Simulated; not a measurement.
ZnAu (CsCl type, space group No. 221) is relaxed with the unnamed program at the PBE level (PAW). What lattice parameters of the conventional cell result?

a = 3.187 Å.

Space group Pm-3m (CsCl type). The PBE relaxation kept the symmetry of its start. Spin–orbit coupling is left out wherever it is not named.

Potentials: the later of the program's two PAW sets.
